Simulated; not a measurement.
Question: Monolayer H2Sb (1T, P-3m1 in the vacuum cell, 3 atoms) is relaxed with r²SCAN+D4 (plane waves, PAW). What in-plane lattice and thickness result?

Answer: a = 3.478 Å; 1.58 Å between the outermost nuclei.

Electronic character: metallic. Work function: 4.62 eV. Gap with spin–orbit coupling: none.

The layer was typed in or built on a layer type; whether it exists free-standing was not checked. The r²SCAN+D4 relaxation kept the symmetry of its start; whether a distortion lowers the energy is not shown. Scalar-relativistic: spin–orbit coupling is off unless named, which matters more the heavier the elements.

Potentials: the later of the program's two PAW sets.
